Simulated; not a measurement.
Consider the following.

Ga2O3:
```cif
data_Ga2O3
_chemical_formula_sum 'Ga2 O3'
_space_group_name_H-M_alt 'P 1'
_space_group_IT_number 1
_cell_length_a 2.99115
_cell_length_b 2.99115
_cell_length_c 6.84263
_cell_angle_alpha 90.000
_cell_angle_beta 90.000
_cell_angle_gamma 120.000
loop_
_space_group_symop_operation_xyz
  'x, y, z'
loop_
_atom_site_label
_atom_site_type_symbol
_atom_site_fract_x
_atom_site_fract_y
_atom_site_fract_z
_atom_site_occupancy
Ga1 Ga 0.33333 0.66667 0.20402 1
Ga2 Ga 0.66667 0.33333 0.79598 1
O1 O 0.00000 0.00000 0.00000 1
O2 O 0.33333 0.66667 0.69148 1
O3 O 0.66667 0.33333 0.30852 1
```

This is the r²SCAN-relaxed structure.

Question: All from r²SCAN (plane waves, PAW), unless another level is named. Estimate the Bader charges.

Answer: Ga +1.97, O -1.39 to -1.28 e.

Space group P-3m1 (La2O3 or Ni2Al3 type). A made-up cell: these elements were put on the sites of a structure type; neither database checked (COD, Materials Project) lists it. It is not the phase usual at ambient conditions (space group No. 12, 167). The r²SCAN relaxation kept the symmetry of its start. At this level the phase is mechanically unstable.

Potentials: the later of the program's two PAW sets.
